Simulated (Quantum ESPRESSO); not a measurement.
Kohn-Sham bands of Mo2N (anti-anatase)

```xyz
6
Lattice="4.2556 0.0000 0.0000 0.0000 4.2556 0.0000 -2.1278 -2.1278 3.9751" Properties=species:S:1:pos:R:3 pbc="T T T"
Mo     2.1278     0.0000    -0.1037
Mo     0.0000     0.0000     1.8839
Mo     0.0000     0.0000    -1.8839
Mo     0.0000    -2.1278     0.1037
N     -2.1278     0.0000     1.9875
N      2.1278     2.1278     0.0000
```

Cell from Materials Project (mp-27953), symmetrised, no further relaxation. COD (Crystallography Open Database) has an entry of this formula and space group (matched by these alone). Computed values, not measurements, from PBE: Quantum ESPRESSO (norm-conserving PseudoDojo potentials, cutoff 68 Ry, no spin polarisation, no spin-orbit coupling) on a Γ-centred 6×6×6 mesh, then Wannier90. Density: 8×8×8 mesh, cold smearing 0.01 Ry.

Energies are relative to the Fermi level; weights are on the orthonormalised atomic waves of the pseudopotential files, averaged over the group. 66 electrons a cell are treated as valence.

```json
[
 {"bands": "1–4", "from (eV)": "-61.79", "to (eV)": "-61.56", "filling": "filled", "weight on atomic waves": "…"},
 {"bands": "5–16", "from (eV)": "-36.49", "to (eV)": "-35.21", "filling": "filled", "weight on atomic waves": "…"},
 {"bands": "17–18", "from (eV)": "-17.48", "to (eV)": "-15.77", "filling": "filled", "weight on atomic waves": "…"}
]
```

**Question.** Which atomic shells make up each group?

**Answer.** 
- 1–4, weight on atomic waves: Mo 4s 95 %
- 5–16, weight on atomic waves: Mo 4p 98 %
- 17–18, weight on atomic waves: N 2s 68 %, Mo 4d 18 %, Mo 5s 10 %

No gap over 0.05 eV opens at the Fermi level at this level of theory.
